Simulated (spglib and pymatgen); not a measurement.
Space group P6₃/mmc (No. 194); a = 3.3771 Å, b = 3.3771 Å, c = 4.0957 Å, α = 90.00°, β = 90.00°, γ = 120.00°

```tsv
atom	site	symmetry	x	y	z
B	2a	-3m.	0.0000	0.0000	0.0000
Rh	2c	-6m2	0.3333	0.6667	0.2500
```

In a 2×2×2 supercell of the conventional cell, repeated periodically, the Rh atom at (0.3333, 0.6667, 0.2500) of the first cell is removed; no atom relaxes.

What space group results, and how do the sites split?

Hexagonal, point group -6m2 (order 12, from 24), Pearson symbol hP31. Sites in one of the equivalent settings:

Space group P-6m2 (No. 187); a = 6.754 Å, b = 6.754 Å, c = 8.191 Å, α = 90.00°, β = 90.00°, γ = 120.00°

```json
[
 {"atom": "B", "site": "6n", "symmetry": ".m.", "x": "0.3333", "y": "0.1667", "z": "0.1250"},
 {"atom": "B", "site": "6n", "symmetry": ".m.", "x": "0.3333", "y": "0.1667", "z": "0.3750"},
 {"atom": "B", "site": "2h", "symmetry": "3m.", "x": "0.3333", "y": "0.6667", "z": "0.1250"},
 {"atom": "B", "site": "2h", "symmetry": "3m.", "x": "0.3333", "y": "0.6667", "z": "0.3750"},
 {"atom": "Rh", "site": "6n", "symmetry": ".m.", "x": "0.1667", "y": "0.3333", "z": "0.2500"},
 {"atom": "Rh", "site": "2i", "symmetry": "3m.", "x": "0.6667", "y": "0.3333", "z": "0.2500"},
 {"atom": "Rh", "site": "1b", "symmetry": "-6m2", "x": "0.0000", "y": "0.0000", "z": "0.5000"},
 {"atom": "Rh", "site": "3j", "symmetry": "mm2", "x": "0.0000", "y": "0.5000", "z": "0.0000"},
 {"atom": "Rh", "site": "3k", "symmetry": "mm2", "x": "0.5000", "y": "0.5000", "z": "0.5000"}
]
```

Structure: Materials Project mp-567164, relaxed with DFT. By spglib and pymatgen, symprec 0.01 Å.
